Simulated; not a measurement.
# LiSbP2O7: a ladder of calculations

Cell of run 1: a computed structure from the Materials Project (it need not be an observed phase), atoms as given.

Space group P2_1 (No. 4); a = 4.9626, b = 9.0019, c = 7.5476 Å, β = 106.07°.

```
site  Wyckoff  site symmetry       x       y       z
  Li       2a              1  0.7965  0.2187  0.3461
  Sb       2a              1  0.8003  0.5679  0.2772
  P5       2a              1  0.5839  0.8868  0.4288
  P6       2a              1  0.7803  0.2570  0.9203
  O9       2a              1  0.9336  0.7402  0.1196
 O10       2a              1  0.8019  0.3070  0.1142
 O11       2a              1  0.7727  0.7431  0.4596
 O12       2a              1  0.7569  0.0275  0.4461
 O13       2a              1  0.6101  0.3807  0.4458
 O14       2a              1  0.3883  0.6098  0.1337
 O15       2a              1  0.3945  0.8846  0.2154
```

One atom of each set is listed.

All runs are DFT with the program (plane waves and PAW, scalar-relativistic unless spin–orbit coupling is named, Γ-centred meshes, Fermi–Dirac smearing where given) in this cell.

Run 1: PBE, atoms as given; 420 eV, 5×3×4 k-points, smearing 0.02 eV.
Run 2: r2SCAN, atoms as given; 500 eV, 5×3×4 k-points, smearing 0.02 eV.
Run 3: PBE, gradients read without the response of the cores, atoms as given; 420 eV, 5×3×4 k-points, smearing 0.02 eV.

```json
{"run": "1", "Sb V_zz (η)": "-19.84 (0.28)", "O11 V_zz (η)": "11.05 (0.60)", "O12 V_zz (η)": "9.08 (0.39)", "O14 V_zz (η)": "10.78 (0.41)", "O15 V_zz (η)": "13.73 (0.44)"}
```

The results of the other runs, out of order. V_zz in 10²¹ V/m²; 5 of the 11 sets of like atoms are followed.

```json
{"result": "A", "Sb V_zz (η)": "-21.6 (0.24)", "O11 V_zz (η)": "11.25 (0.60)", "O12 V_zz (η)": "9.25 (0.34)", "O14 V_zz (η)": "10.95 (0.41)", "O15 V_zz (η)": "13.93 (0.44)"}
{"result": "B", "Sb V_zz (η)": "-18.93 (0.27)", "O11 V_zz (η)": "11.36 (0.60)", "O12 V_zz (η)": "9.38 (0.38)", "O14 V_zz (η)": "11.10 (0.41)", "O15 V_zz (η)": "14.12 (0.44)"}
```

Task: Which result belongs to which run?

Result: A is run 2, B is run 3. Taken one at a time, the functional (r2SCAN with its higher cutoff) moves the tensors on these sites by up to 1.89 (largest principal value of the change, on Sb), the response of the cores by 0.91 (Sb).

Without spin–orbit coupling (the program notes it for Sb) the gradients can shift by some per cent, and by up to a factor of two, as the program warns. With these PAW files V_zz is typically within 2 to 3 % of all-electron values, but misses above 10 % occur on Sb. In run 2 the atoms aren't at the calculated equilibrium (largest force 0.66 eV/Å).

Time and hardware: 3 timed runs behind this (inputs of 22 atoms) needed 54 s to 1.7 min of wall time each, on one thread of Intel Xeon 6975P-C (Granite Rapids). Launch command: `dft run input.yaml --threads 1 --pin off --max-ram 2560MiB --backend cpu --events-out ev --progress --plain --runs-dir out`. The hosts were shared, and the program was a development build.
